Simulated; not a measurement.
NiO (nearly rock salt, R-3m), plane-wave PAW PBE, all energies at zero smearing, with the estimated change up to a 700 eV cutoff added, with one set of potentials and settings (totals compare only within such a set). Cell of 4 atoms (2 Ni, 2 O): -12811.904 eV.

```csv
element,reference phase,E (eV/atom)
Ni,"Fm-3m, 1 atoms in the cell, spin-polarised",-5839.7239
O,"C2/m, 4 atoms in the cell, spin-polarised",-565.0000
```

Formation energy per atom, worked out: (-12811.904 − 2×(-5839.7239) − 2×(-565.0000))/4 = -0.614 eV/atom (-59 kJ per mol of atoms), at 0 K, without zero-point energy or fitted corrections.

The cell lies within 0.08 Å of space group Fm-3m (rock salt), so the lower symmetry may be a remainder of the relaxation or due to the spin order. The cell was relaxed with PBE under the symmetry of its start, as lowered by the spin order. The final state is antiferromagnetic, chosen from 4 collinear starts compared on coarse meshes (ties went to the first, and starts can fall back to one state), not a proven ground state. Textbook magnetic order: antiferromagnetic. No Hubbard U is applied. The references are the lowest solids computed at this level, not always the standard phases (solids in place of the gases).

Potentials: the later of the program's two PAW sets.
